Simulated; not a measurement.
According to PBE (plane waves, PAW), SiBi2O5 in the orthorhombic phase (Cmcm; Pearson symbol oS32) relaxes to a = 15.322 Å, b = 5.554 Å, c = 5.358 Å. Si has 4 nearest neighbours from 1.62 Å (tetrahedral); O on 8e has 4 nearest neighbours from 2.22 Å (tetrahedral). Its formation energy from the elements is -1794 meV/atom, with no fitted shifts.

The Kohn–Sham gap is 2.76 eV (smallest direct gap 2.78 eV). Electrons at the band edge weigh 0.33, 0.33, 1.8 mₑ (principal values). The hole mass is 0.70, 2.2, 3.9 mₑ (principal values).

An equation-of-state fit gives a bulk modulus of 91.4 GPa.

The start of the workflow was typed in or built on a structure type; neither database checked (COD, Materials Project) lists it. Whether it is the stable phase at ambient conditions was not checked. The cell was relaxed with PBE under the symmetry of its start; its stability against distortions is not shown here. The references are the lowest solids computed at this level, not always the standard phases (solids in place of the gases). Spin–orbit coupling is left out wherever it is not named.

Potentials: the earlier of the program's two PAW sets.
